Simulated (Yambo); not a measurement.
Yambo run on Cs₂Se (space group R-3m, No. 166, within 0.06 Å of Fm-3m). The wavefunctions are PBE (stringent potentials; Quantum ESPRESSO, PseudoDojo norm-conserving, 104 Ry, scalar-relativistic) ones on a 2×2×2 mesh (21 occupied bands); a = b = c = 5.8526 Å, α = β = γ = 60.09°.

Yambo input:

```
rim_cut
gw0
dyson
el_el_corr
HF_and_locXC
cohsex
em1s
RandQpts= 1000000
RandGvec= 1 Ry
EXXRLvcs= 104 Ry
VXCRLvcs= 416 Ry
Chimod= "HARTREE"
% BndsRnXs
 10 | 646 |
%
NGsBlkXs= 15 Ry
% LongDrXs
 1.0 | 1.0 | 1.0 |
%
ExtendOut
% QPkrange
 1 | 1 | 21 | 22 |
 3 | 3 | 21 | 21 |
%
```

k points by index: 1 = Γ, 3 = F.

Resulting energies as the program prints them:

```
#    K-point    Band    Eo [eV]    E [eV]    E-Eo [eV]    Vxc [eV]    Vnlxc [eV]    Sc|Eo [eV]    Re(Z)    Im(Z)
#
    1    21    -0.621024    -3.967972    -3.346948    -11.53590    -14.40254    -0.480314    1.000000    0.000000
    1    22    1.913095    1.027857    -0.885238    -5.934588    -2.735491    -4.084335    1.000000    0.000000
    3    21    0.000000    -3.408894    -3.408894    -12.69613    -15.50925    -0.595767    1.000000    0.000000
```
(The two width columns are left out.) Convergence of these settings isn't established.

Spin-orbit coupling is not included.

Geometry relaxed with PBEsol.

The structure is a Materials Project entry; no match was found in the copy of COD used, and its stability was not checked.
